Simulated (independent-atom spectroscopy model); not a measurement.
# X-ray reflectivity of Pt / Sn / AlN / SiO₂

Calculated: specular X-ray reflectivity by Parratt recursion with Névot-Croce roughness and Henke factors; no beam divergence or background; θ is the grazing angle of incidence, not 2θ. Photon energy 6930.3 eV; layers from the top.

```csv
layer,density (g/cm³),thickness (nm),roughness of its top (nm)
Pt,19.23,12.9,0.93
Sn,7.27,23.4,0.79
AlN,3.09,23.3,0.82
SiO₂,2.2,substrate,0.4
```

(θ (°), log₁₀ R): (0.070, -0.01), (0.090, -0.02), (0.110, -0.02), (0.130, -0.02), (0.150, -0.03), (0.170, -0.03), (0.190, -0.04), (0.210, -0.04), (0.230, -0.05), (0.250, -0.05), (0.270, -0.06), (0.290, -0.06), (0.310, -0.07), (0.330, -0.07), (0.350, -0.08), (0.370, -0.08), (0.390, -0.09), (0.410, -0.10), (0.430, -0.11), (0.450, -0.12), (0.470, -0.13), (0.490, -0.14), (0.510, -0.15), (0.530, -0.17), (0.550, -0.19), (0.570, -0.22), (0.590, -0.25), (0.610, -0.30), (0.630, -0.36), (0.650, -0.44), (0.670, -0.56), (0.690, -0.72), (0.710, -0.91), (0.730, -1.16), (0.750, -1.44), (0.770, -1.54), (0.790, -1.46), (0.810, -1.38), (0.830, -1.36), (0.850, -1.38), (0.870, -1.45), (0.890, -1.54), (0.910, -1.60), (0.930, -1.70), (0.950, -1.89), (0.970, -2.18), (0.990, -2.52), (1.010, -2.75), (1.030, -2.77), (1.050, -2.64)

The reflectivity stays below one half from 0.63° on. Away from its ends the grid shows 2 minima deeper than 0.02 in log₁₀ R, and log₁₀ R is -2.6 at 1.05°.
